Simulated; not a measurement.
Cs₂HgF₄:
```
CELL_PARAMETERS angstrom
     -2.32291     2.32291     7.25337
      2.32291    -2.32291     7.25337
      2.32291     2.32291    -7.25337
ATOMIC_POSITIONS crystal
  Cs 0.35682 0.35682 0.00000
  Cs 0.64318 0.64318 0.00000
  Hg 0.00000 0.00000 0.00000
  F  0.15450 0.15450 0.00000
  F  0.84550 0.84550 0.00000
  F  0.00000 0.50000 0.50000
  F  0.50000 0.00000 0.50000
```

Relaxed with r²SCAN.

Q: Give charges and volumes of the independent atoms from Bader basins, the unnamed program at the r²SCAN level (PAW).

A: 

| atom | Bader charge (e) | Bader volume (Å³) |
|---|---|---|
| Cs1 | +0.92 | 35.8 |
| Hg3 | +1.28 | 17.4 |
| F4 | -0.79 | 18.1 |
| F6 | -0.77 | 14.4 |

Space group I4/mmm. The workflow started from a Materials Project entry (that database holds measured and hypothetical structures alike); the Crystallography Open Database copy checked does not list it. Its standing as an ambient phase is unchecked. The cell was relaxed with r²SCAN under the symmetry of its start; its stability against distortions is not shown here. Spin–orbit coupling is left out wherever it is not named.

Potentials: the later of the program's two PAW sets.
